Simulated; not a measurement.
Consider the following.

Starting cell, HgS (zinc blende):

```yaml
crystal:
  lattice:
    - [0.00000, 5.92834, 5.92834]
    - [2.96417, 2.96417, 5.92834]
    - [2.96417, 2.96417, 0.00000]
  atoms:
    - { symbol: S, position: [0.00000, 0.75000, 0.75000] }
    - { symbol: S, position: [0.50000, 0.75000, 0.75000] }
    - { symbol: Hg, position: [0.00000, 0.00000, 0.00000] }
    - { symbol: Hg, position: [0.50000, 0.00000, 0.00000] }
```

The atoms are displaced by Q × the pattern below (from a DFPT mode at X = (0.5, 0.5, 0.0), largest move 1; Q in Å), at fixed cell. (q is in reciprocal vectors of the primitive cell; the cell shown is doubled to hold the pattern.)

```csv
atom,x,y,z
S1,0.000,0.000,1.000
S2,0.000,0.000,-1.000
```

Atoms not listed stay in place.

Level of theory: r2SCAN (plane waves to 500 eV, PAW, scalar-relativistic). k mesh 10×10×10 (Γ-centred), Fermi-Dirac smearing 0.05 eV. Energies are smeared free energies. With partly filled bands, energies and forces of such displacements shift with the k mesh and the smearing. At this level the bands of HgS touch or barely overlap. HgS was relaxed with its symmetry unable to fall. Spin-orbit coupling is left out, though Hg is heavy. The zero of ΔE is the undisplaced structure.

The scan covers Q from -0.100 to 0.100 Å in 13 points.

Question: Is this a single well or a double well?

Answer: A single well with its minimum at or next to zero displacement.

Question: Which space group does the distorted structure have?

Answer: P-4m2 (No. 115), lowered from F-43m.

Question: What is the energy change at Q = 0.100 Å?

Answer: 86 meV/cell.

Question: What harmonic wavenumber does the curvature at Q = 0 give?

Answer: 270 cm⁻¹.

(A displaced cell: forces are minus the slopes of the energy, force constants its curvatures, and phonons follow from these.)
